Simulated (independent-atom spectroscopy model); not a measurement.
**X-ray reflectivity of Si₃N₄ / Si**

Calculated: specular X-ray reflectivity by Parratt recursion with Névot-Croce roughness and Henke factors; no beam divergence or background; θ is the grazing angle of incidence, not 2θ. Photon energy 6930.3 eV; layers from the top.

```tsv
layer	density (g/cm³)	thickness (nm)	roughness of its top (nm)
Si₃N₄	2.75	10.8	0.62
Si	2.33	substrate	0.89
```

(θ (°), log₁₀ R): (0.100, -0.01), (0.150, -0.01), (0.200, -0.02), (0.250, -0.05), (0.300, -0.63), (0.350, -1.05), (0.400, -1.45), (0.450, -1.84), (0.500, -2.20), (0.550, -2.45), (0.600, -2.59), (0.650, -2.66), (0.700, -2.75), (0.750, -2.87), (0.800, -3.02), (0.850, -3.21), (0.900, -3.41), (0.950, -3.59), (1.000, -3.72), (1.050, -3.79), (1.100, -3.83), (1.150, -3.89), (1.200, -3.97), (1.250, -4.08), (1.300, -4.22), (1.350, -4.37), (1.400, -4.52), (1.450, -4.63), (1.500, -4.70), (1.550, -4.76), (1.600, -4.81), (1.650, -4.89), (1.700, -4.98), (1.750, -5.10), (1.800, -5.22), (1.850, -5.34), (1.900, -5.45), (1.950, -5.54), (2.000, -5.61), (2.050, -5.68), (2.100, -5.76), (2.150, -5.85), (2.200, -5.95), (2.250, -6.06), (2.300, -6.18), (2.350, -6.28), (2.400, -6.38), (2.450, -6.47), (2.500, -6.55), (2.550, -6.64), (2.600, -6.73), (2.650, -6.83), (2.700, -6.94), (2.750, -7.05), (2.800, -7.16), (2.850, -7.26), (2.900, -7.36), (2.950, -7.46), (3.000, -7.56), (3.050, -7.66)

The reflectivity stays below one half from 0.3° on. Away from its ends the grid shows no minima deeper than 0.02 in log₁₀ R, and log₁₀ R is -7.7 at 3.05°.
